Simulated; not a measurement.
Clean, relaxed (001) surface of C, space group R-3m (No. 166), as a single layer (top face towards +c; held atoms: 1):

```
CELL_PARAMETERS angstrom
9.86020 0.00000 0.00000
-4.93010 8.53918 0.00000
0.00000 0.00000 16.00161
ATOMIC_POSITIONS crystal
C 0.41667 0.33333 0.49995
C 0.41667 0.58333 0.49995
C 0.41667 0.83333 0.49995
C 0.41667 0.08333 0.49995
C 0.66667 0.33333 0.49995
C 0.66667 0.58333 0.49995
C 0.66667 0.83333 0.49995
C 0.66667 0.08333 0.49995
C 0.91667 0.33333 0.49995
C 0.91667 0.58333 0.49995
C 0.91667 0.83333 0.49995
C 0.91667 0.08333 0.49995
C 0.16667 0.33333 0.49995
C 0.16667 0.58333 0.49995
C 0.16667 0.83333 0.49995
C 0.16667 0.08333 0.49995
C 0.33333 0.16667 0.50005
C 0.33333 0.41667 0.50005
C 0.33333 0.66667 0.50005
C 0.33333 0.91667 0.50005
C 0.58333 0.16667 0.50005
C 0.58333 0.41667 0.50005
C 0.58333 0.66667 0.50005
C 0.58333 0.91667 0.50005
C 0.83333 0.16667 0.50005
C 0.83333 0.41667 0.50005
C 0.83333 0.66667 0.50005
C 0.83333 0.91667 0.50005
C 0.08333 0.16667 0.50005
C 0.08333 0.41667 0.50005
C 0.08333 0.66667 0.50005
C 0.08333 0.91667 0.50005
```

Level of theory: DFT PBE+D3(BJ), scalar-relativistic, plane waves, PAW. Cutoff 420 eV; k points 2×2×1 on the computed 42-atom cell (Γ-centred); Gaussian smearing, width 0.05 eV; no spin polarisation. The cell repeats along c with a dipole correction in the vacuum.

Al(CH3)2H is put on the top face, one molecule per 84.2 Å², and relaxed from 3 starts; the cell is lengthened along c to keep the vacuum. E_ads is per molecule, from the clean relaxed slab and the free relaxed molecule; negative means bound; no zero-point or thermal terms, forces under 0.04 eV/Å, and the free molecule is spin-polarised where open-shell. Heights count from the highest slab atom. Δp counts per cell along +c.

```json
{"start": "random tilt, lowest atom H over a hollow C-C site", "E_ads (eV)": "-0.44", "molecule": "whole", "lowest atom's height (Å)": "2.90", "shortest contact": "H–C 2.96 Å", "Δp (e·Å)": "-0.104"}
{"start": "upright, lowest atom H over a hollow C-C site", "E_ads (eV)": "-0.17", "molecule": "whole", "lowest atom's height (Å)": "2.74", "shortest contact": "H–C 2.98 Å", "Δp (e·Å)": "-0.005"}
{"start": "upright, lowest atom H over a top C site", "E_ads (eV)": "-0.17", "molecule": "whole", "lowest atom's height (Å)": "2.85", "shortest contact": "H–C 2.92 Å", "Δp (e·Å)": "-0.002"}
```

Each end is the local minimum that its start leads to.

Wall time of the runs, where recorded: PBE+D3(BJ) single point (3 runs, 10 to 42 atoms), 1.4 to 6.5 s each on 4 threads of AMD EPYC 9R45 (Zen 5); PBE+D3(BJ) cell relaxation (2 atoms), 23 s on one thread of Intel Xeon Platinum 8375C (Ice Lake); PBE+D3(BJ) relaxation (4 runs, 32 to 42 atoms), 4.2 s to 1.8 min each on 4 threads of AMD EPYC 9R45 (Zen 5). Launch command of the longest: `dft run input.yaml --threads 4 --pin off --max-ram 10240MiB --backend cpu --events-out ev --progress --plain --runs-dir out`. The times give a sense of scale, and aren't a controlled comparison. The hosts were shared, and the program was a development build.
